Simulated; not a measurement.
The relaxed structure here is a generated cell of W2C: the first start was made by a random draw of sites in a space group, and the end was not matched to a known phase here, so it may be hypothetical.

The end point of a relaxation of W2C. Calculation: PBE (plane waves to 420 eV, PAW, scalar-relativistic).

```xyz
9
Lattice="4.2947 -4.9157 0.0000 4.2947 4.9157 0.0000 0.0000 0.0000 4.6933" Properties=species:S:1:pos:R:3 pbc="T T T"
C      0.0000     0.0000     2.3466
C      4.2947     3.4809     2.3466
C      4.2947    -3.4809     2.3466
W      2.1473     2.4578     2.3466
W      2.1473    -2.4578     2.3466
W      4.2947     0.0000     0.0000
W      4.2947     0.0000     2.3466
W      6.6643     0.0000     2.3466
W      1.9251     0.0000     2.3466
```

**Question.** Determine the symmetry and give the standard cell with its independent sites.

**Answer.** Space group Cmmm (No. 65); a = 8.5894 Å, b = 9.8314 Å, c = 4.6933 Å, α = β = γ = 90.00°

```tsv
atom	site	symmetry	x	y	z
C	2d	mmm	0.5000	0.5000	0.5000
C	4j	m2m	0.5000	0.3541	0.5000
W	4f	..2/m	0.2500	0.2500	0.5000
W	2b	mmm	0.0000	0.5000	0.0000
W	2c	mmm	0.0000	0.5000	0.5000
W	4h	2mm	0.2759	0.5000	0.5000
```

**Question.** Give the shortest distances between elements (the closest pairs, up to four, under 3.6 Å).

**Answer.** C–C 1.43 Å; C–W 1.93 Å; W–W 2.35 Å.

| Item | Value |
|---|---|
| Volume per atom | 22.02 Å³ |
| Band gap | zero (metallic) |
| Density of states at the Fermi level | about 1.3 states/eV/atom (0.05 eV Fermi–Dirac broadening, 7×7×10 k-mesh) |

The calculation was run without spin polarisation, so magnetic order was not tested.

The run could not lose the symmetry of its start, so the end can be a saddle point.
